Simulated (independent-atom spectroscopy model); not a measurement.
X-ray reflectivity of TiO₂ / SiC

Simulated: specular X-ray reflectivity by Parratt recursion with Névot-Croce roughness and Henke factors; no beam divergence or background; θ is the grazing angle of incidence, not 2θ. Photon energy 17479.3 eV; layers from the top.

```
layer  density (g/cm³)  thickness (nm)  roughness of its top (nm)
 TiO₂             3.79            8.26                       0.62
  SiC             3.21       substrate                       0.33
```

(θ (°), log₁₀ R): (0.100, -0.01), (0.150, -0.97), (0.200, -1.73), (0.250, -2.41), (0.300, -2.84), (0.350, -3.03), (0.400, -3.27), (0.450, -3.66), (0.500, -4.08), (0.550, -4.26), (0.600, -4.33), (0.650, -4.54), (0.700, -4.94), (0.750, -5.40), (0.800, -5.44), (0.850, -5.43), (0.900, -5.66), (0.950, -6.19), (1.000, -6.84), (1.050, -6.57), (1.100, -6.49), (1.150, -6.76), (1.200, -7.49), (1.250, -8.76), (1.300, -7.60), (1.350, -7.50), (1.400, -7.78), (1.450, -8.46), (1.500, -8.79), (1.550, -8.41), (1.600, -8.40), (1.650, -8.64), (1.700, -9.00)

The reflectivity stays below one half from 0.15° on. Away from its ends the grid shows 3 minima deeper than 0.02 in log₁₀ R, and log₁₀ R is -9.0 at 1.7°.
